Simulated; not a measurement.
Question: CuI (wurtzite, P6_3mc) is relaxed with PBE in a plane-wave PAW code. What lattice parameters of the conventional cell result?

Answer: a = 4.288 Å, c = 7.056 Å.

Question: Give the free coordinates with the occupied sites.

Answer: In one choice of origin and axes:

```csv
atom,site,symmetry,x,y,z
Cu,2b,3m.,0.3333,0.6667,0.3739
I,2b,3m.,0.3333,0.6667,0.0011
```

Question: Is it a metal or does it have a gap at this level?

Answer: A gap of 1.14 eV, direct.

The workflow started from a Materials Project entry (that database holds measured and hypothetical structures alike); the Crystallography Open Database files this formula in space group No. 186, but the cells were not matched. It is not the phase usual at ambient conditions (space group No. 216). The cell was relaxed with PBE under the symmetry of its start; its stability against distortions is not shown here. No spin polarisation was allowed. Spin–orbit coupling is left out wherever it is not named.

Potentials: the later of the program's two PAW sets.
